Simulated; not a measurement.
AlP (zinc blende, space group No. 216), the unnamed program at the r²SCAN level (PAW): ε∞ = 7.32, cell volume 41.11 Å³. Infrared-active transverse modes:

```tsv
ω_TO (cm⁻¹)	oscillator strength S_xx (e²/amu)
439.5	0.3496
```

Q: Compute the static dielectric constant.

A: Each mode adds (4.921e7/V) S/ω²: 2.17. So ε0 = 9.49.

Q: What LO frequency does the Lyddane–Sachs–Teller relation give?

A: ω_LO = ω_TO √(ε0/ε∞) = 500 cm⁻¹.

Space group F-43m (zinc blende). The cell was relaxed with r²SCAN under the symmetry of its start; phonons on a q-mesh show no instability.

Potentials: the later of the program's two PAW sets.
